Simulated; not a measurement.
Input:

Input:
```yaml
crystal:
  lattice:
    - [0.0, 2.5613474172, 2.5613474172]
    - [2.5613474172, 0.0, 2.5613474172]
    - [2.5613474172, 2.5613474172, 0.0]
  atoms:
    - { symbol: Sr, position: [0.5, 0.5, 0.5] }
    - { symbol: O, position: [0.0, 0.0, 0.0] }
kpoints:
  mp_grid: { grid: [9, 9, 9] }
basis: { xc_grid: 2 }
hamiltonian:
  xc: pbesol
  pseudopotentials: { paw: { folder: ./paw }, kind: paw }
scf:
  occupations: { method: gaussian, width: 0.01 }
relax:
  f_tol: 0.002
  max_steps: 60
  cell: { stress_tol: 0.015 }
output: { eigenvalues: true }
```

Output (shortened):

```
Pseudopotential: Sr, paw, valence charge 10
Pseudopotential: O, paw, valence charge 6
Functional definition: PBEsol
Crystal: 2 atoms, lattice volume = 33.607 Å³
Basis set: ecut = 420 eV, 645 PW (Γ), exchange–correlation on 50×50×50 points (8 copies of the dense FFT grid, shifted against one another)
Bands: 12, of which v1, the nominal top of the filled ones, is band 8 counted from 1 (7 counted from 0)
Symmetry: 48 space group operations
Space group: Fm-3m (ITA 225), of the structure as read, at distance tolerance 3.2e-5 Å
k-points: 35 of 729
SCF iter   1: F=—  HF=-4056.674617 eV  |F-HF|=—  |Δ(HF+E_count)|=         —  Δρ=9.79e-2  dr2=2.71e0  ethr=3.10e-3  ⟨swp⟩=9.5  Hψ=3503  notcnv=0
preconditioner: auto → none
SCF iter   2: F=—  HF=-4056.107743 eV  |F-HF|=—  |Δ(HF+E_count)|=   5.67e-1  Δρ=1.64e-2  dr2=7.04e-2  ethr=3.10e-3  ⟨swp⟩=2.7  Hψ=1097  notcnv=0
SCF iter   3: F=—  HF=-4056.130102 eV  |F-HF|=—  |Δ(HF+E_count)|=   2.24e-2  Δρ=6.52e-3  dr2=1.25e-2  ethr=4.40e-4  ⟨swp⟩=3.0  Hψ=766  notcnv=0
SCF iter   4: F=—  HF=-4056.138010 eV  |F-HF|=—  |Δ(HF+E_count)|=   7.91e-3  Δρ=1.12e-3  dr2=5.53e-4  ethr=7.82e-5  ⟨swp⟩=3.0  Hψ=798  notcnv=0
SCF iter   5: F=—  HF=-4056.138103 eV  |F-HF|=—  |Δ(HF+E_count)|=   9.28e-5  Δρ=2.13e-4  dr2=2.35e-5  ethr=3.46e-6  ⟨swp⟩=2.1  Hψ=665  notcnv=0
SCF iter   6: F=—  HF=-4056.138101 eV  |F-HF|=—  |Δ(HF+E_count)|=   1.06e-6  Δρ=7.07e-5  dr2=2.45e-6  ethr=1.47e-7  ⟨swp⟩=2.6  Hψ=715  notcnv=0
SCF iter   7: F=—  HF=-4056.138101 eV  |F-HF|=—  |Δ(HF+E_count)|=   4.82e-7  Δρ=1.67e-5  dr2=1.37e-7  ethr=1.53e-8  ⟨swp⟩=2.4  Hψ=525  notcnv=0
SCF iter   8: F=-4056.138101 eV  HF=-4056.138101 eV  |F-HF|=6.58e-10  |Δ(HF+E_count)|=   3.26e-8  Δρ=1.63e-6  dr2=7.86e-10  ethr=6.25e-10  ⟨swp⟩=5.5  Hψ=1706  notcnv=0
SCF 1 converged in 8 iterations: F = -4056.138101 eV  dr2 = 7.86e-10
relax step   1: F+E_penalty+E_count = -4056.13810097 eV  Δ(F+E_penalty+E_count) = +0.000e0 eV  max|allowed force component| = 0.0 eV/Å  Δτ_max = 0.0000 Å  P = -0.002 GPa  Ω = 33.607 Å³  (8 SCF iters, dr2 threshold 1.00e-7 eV, accepted)
Crystal: 2 atoms, lattice volume = 33.607 Å³
iter 1 solved again at ethr=2.23e-6 eV; its pass at ethr=3.10e-3 eV (dr2=3.56e-4 eV) is discarded
SCF iter   1: F=—  HF=-4056.138097 eV  |F-HF|=—  |Δ(HF+E_count)|=         —  Δρ=2.40e-6  dr2=2.12e-9  ethr=2.23e-6  ⟨swp⟩=3.2  Hψ=4783  notcnv=0
preconditioner: auto → none
SCF iter   2: F=—  HF=-4056.138101 eV  |F-HF|=—  |Δ(HF+E_count)|=   3.56e-6  Δρ=3.42e-6  dr2=4.07e-9  ethr=1.32e-11  ⟨swp⟩=4.5  Hψ=1243  notcnv=0
SCF iter   3: F=—  HF=-4056.138101 eV  |F-HF|=—  |Δ(HF+E_count)|=  6.38e-10  Δρ=1.96e-6  dr2=1.41e-9  ethr=1.32e-11  ⟨swp⟩=1.5  Hψ=458  notcnv=0
SCF iter   4: F=—  HF=-4056.138101 eV  |F-HF|=—  |Δ(HF+E_count)|=  3.30e-10  Δρ=4.51e-7  dr2=7.43e-11  ethr=8.81e-12  ⟨swp⟩=2.3  Hψ=516  notcnv=0
iter 5 did not close the SCF: its close was put off for the readings that it lacked (scf_convergence_deferred on its scf_iter line)
SCF iter   5: F=-4056.138101 eV  HF=-4056.138101 eV  |F-HF|=9.09e-13  |Δ(HF+E_count)|=  1.77e-11  Δρ=3.26e-8  dr2=4.35e-13  ethr=1.00e-12  ⟨swp⟩=2.3  Hψ=515  notcnv=0
SCF iter   6: F=-4056.138101 eV  HF=-4056.138101 eV  |F-HF|=9.09e-13  |Δ(HF+E_count)|=  9.09e-13  Δρ=4.30e-9  dr2=2.30e-15  ethr=1.00e-12  ⟨swp⟩=4.8  Hψ=1839  notcnv=0
SCF 2 converged in 6 iterations: F = -4056.138101 eV  dr2 = 2.30e-15
relax step   2: F+E_penalty+E_count = -4056.13810097 eV  Δ(F+E_penalty+E_count) = -4.629e-10 eV  max|allowed force component| = 0.0 eV/Å  Δτ_max = 0.0000 Å  P = -0.002 GPa  Ω = 33.607 Å³  stress off target by 2.36e-3 GPa  SCF on the basis re-selected at this …
basis re-selected at this cell: Δ(F+E_penalty+E_count) = -4.629e-10 eV, ΔP =  0.000 GPa vs the last step
the relaxation is at rest under the 48 symmetry operations that the run kept from its start: a minimum is not shown …
SCF converged after 6 iterations
Free energy (F): -4056.138101 eV
Harris-Foulkes:  -4056.138101 eV  (|F-HF|=9.09e-13)
Internal energy: -4056.138101 eV  (E = F + TS)
E sigma→0 (E₀):  -4056.138101 eV
Fermi energy:    9.537414 eV
--- Per-component energies (eV) ---
  E_band       = -56.948579
  E_kinetic    = 403.595462
  E_local      = -874.559093  (includes V_loc(G=0)·N_el)
  E_nonlocal   = 287.089251
  E_hartree    = 230.690918
  E_xc         = -246.549812
  E_vxc        = -248.869585  (∫ρ·V_xc dr)
  E_paw        = -2796.412024  (= ΣΔE_a)
  E_vpaw       = -85.587192  (= ΣTr[D̂ρ^β])
  E_aug_tail   = 0.000742  (compensation charges beyond the density's cutoff)
  E_ewald      = -1060.163180
  E_core_change = 0.169636  (= ΣΔE_core)
  E_smearing   =  0.000000  (= −TS)
  E_closure    =  0.000000  (closes the sum)
  Σ components = -4056.138101   (vs F -4056.138101, Δ=0.00e0)
  [band-id]    e_kinetic+e_local+e_nonlocal+2·e_hartree+e_vxc+e_vpaw+e_augmentation_tail = -56.948580   (vs E_band -56.948579, Δ=-6.39e-7)
--- Forces (eV/Å), atoms counted from 1 ---
  atom   1  Sr     0.00000000     0.00000000     0.00000000
  atom   2  O      0.00000000     0.00000000     0.00000000
  max |Σ_I F_I| component: 0.0 eV/Å
--- Stress (GPa, compression-positive) ---
       -0.002363       0.000000       0.000000
        0.000000      -0.002363       0.000000
        0.000000       0.000000      -0.002363
  P = ⅓ Tr σ = -0.0024 GPa (-0.024 kbar)
--- Band table (eV; the first three rows and the last of 35) ---
  k-point 0: bands = ["-24.2166", "-7.0735", "-5.8567", "-5.8567", "-5.8567", "7.9097", "7.9097", "7.9097", "11.8398", "14.1463", "14.1463", "14.1463"]
  k-point 1: bands = ["-24.1994", "-7.3696", "-5.8669", "-5.8669", "-5.6030", "7.5285", "7.7496", "7.7496", "12.4167", "13.9961", "14.3920", "14.3920"]
  k-point 2: bands = ["-24.1556", "-7.8870", "-5.8925", "-5.8925", "-5.1932", "6.7846", "7.3808", "7.3808", "13.6932", "13.9071", "15.0785", "15.0785"]
  k-point 34: bands = ["-24.0252", "-7.8211", "-6.5179", "-6.5082", "-5.2917", "6.7535", "7.3901", "7.5156", "13.4480", "14.4799", "16.6955", "18.9355"]
--- Relaxed structure (1 steps of the walk, 1 accepted, 1 SCFs on fresh bases) ---
  F+E_penalty+E_count = -4056.13810097 eV   max|allowed force component| = 0.0 eV/Å   (the final SCF, on the basis selected at the relaxed cell)
  cell:  # Å, volume = 33.6074 Å³
    - [0.0, 2.5613474172, 2.5613474172]
    - [2.5613474172, 0.0, 2.5613474172]
    - [2.5613474172, 2.5613474172, 0.0]
  atoms:
    - { symbol: Sr, position: [0.49999999999999994, 0.49999999999999994, 0.49999999999999994] }
    - { symbol: O, position: [0.0, 0.0, 0.0] }
```

Cost: roughly 2.9 core-seconds on shared cores.

Symmetry was held in the PBEsol relaxation. Spin–orbit coupling is left out wherever it is not named.

Potentials: the earlier of the program's two PAW sets. The files were generated under PBE; for other functionals the program regenerates the frozen cores, and for LDA and PBEsol the local potential too.

The program is a plane-wave DFT code.
